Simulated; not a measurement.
ZnO:
```yaml
crystal:
  lattice:
    - [0.00000, 2.30905, 2.30905]
    - [2.30905, 0.00000, 2.30905]
    - [2.30905, 2.30905, 0.00000]
  atoms:
    - { symbol: O, position: [0.75000, 0.75000, 0.75000] }
    - { symbol: Zn, position: [0.00000, 0.00000, 0.00000] }
```

Relaxed with PBE. Special points in fractions of this cell's reciprocal vectors: Γ (0.000, 0.000, 0.000); X (0.500, 0.000, 0.500); U (0.625, 0.250, 0.625); K (0.375, 0.375, 0.750); L (0.500, 0.500, 0.500); W (0.500, 0.250, 0.750).

Question: List the band energies nearest the valence-band maximum at these points for the unnamed program at the PBE level (PAW).

Answer: In eV from the valence-band maximum; about four levels below and three above (degenerate sets whole), none deeper than 8.9 eV; … stands for higher levels left out; points with the same levels are listed once.

```csv
k,below,above
Γ,-4.41 -4.41 0.00 0.00 0.00,…
X,-4.27 -3.17 -2.12 -2.12,…
U,-4.03 -3.99 -2.59 -1.63,…
L,-4.32 -4.32 -4.09 -0.76 -0.76,…
W,-3.96 -3.61 -2.82 -2.04,…
```

Space group F-43m (zinc blende). The cell is a constructed one: a structure type filled with these elements; the Crystallography Open Database files this formula in space group No. 216, but the cells were not matched. It is not the phase usual at ambient conditions (space group No. 186). The cell was relaxed with PBE under the symmetry of its start; phonons on a q-mesh show no instability.

Potentials: the later of the program's two PAW sets.
